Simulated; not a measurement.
Relaxed-ion elastic tensor of GaN (rock salt, Fm-3m) in GPa (Voigt order), PBEsol (plane waves, PAW); density 7.40 g/cm³, 9.39 Å³ per atom.

|  | 1 | 2 | 3 | 4 | 5 | 6 |
|---|---|---|---|---|---|---|
| 1 | 359 | 169 | 169 | 0.0 | 0.0 | 0.0 |
| 2 | 169 | 359 | 169 | 0.0 | 0.0 | 0.0 |
| 3 | 169 | 169 | 359 | 0.0 | 0.0 | 0.0 |
| 4 | 0.0 | 0.0 | 0.0 | 216 | 0.0 | 0.0 |
| 5 | 0.0 | 0.0 | 0.0 | 0.0 | 216 | 0.0 |
| 6 | 0.0 | 0.0 | 0.0 | 0.0 | 0.0 | 216 |

### Question
Is the crystal mechanically stable?

### Answer
Yes: the smallest eigenvalue of C is 190 GPa.

### Question
Work out the Voigt, Reuss and Hill averages.

### Answer
K_V = 232, K_R = 232, K_H = 232; G_V = 168, G_R = 143, G_H = 155 GPa.

### Question
Give Young's modulus, Poisson's ratio, Pugh's ratio and the universal anisotropy index.

### Answer
E = 9KG/(3K + G) = 381 GPa; ν = 0.23; K/G = 1.49 (brittle by the Pugh limit of 1.75); A_U = 5G_V/G_R + K_V/K_R − 6 = 0.86.

### Question
Estimate the sound speeds and the Debye temperature.

### Answer
v_l = √((K + 4G/3)/ρ) = 7700 m/s, v_t = √(G/ρ) = 4580 m/s, mean 5070 m/s; Θ = (h/k)(3n/4πV)^(1/3) v_m = 716 K.

### Question
Give the Zener ratio and Young's modulus along [100], [110] and [111].

### Answer
A = 2C44/(C11 − C12) = 2.27; 1/E = S11 − 2(S11 − S12 − S44/2)Γ with Γ = 0, 1/4, 1/3 gives 251, 398, 495 GPa.

### Question
Solve the Christoffel equation for the three sound speeds along [100], [110], [111].

### Answer
Eigenvalues of C_ijkl n_j n_l equal ρv². In km/s, slowest first: [100] 5.40, 5.40, 6.96; [110] 3.58, 5.40, 8.05; [111] 4.27, 4.27, 8.38.

This is a known high-pressure phase of the composition, computed here at zero pressure and temperature. The PBEsol relaxation kept the symmetry of its start; phonons on a q-mesh show no instability.

Potentials: the later of the program's two PAW sets.
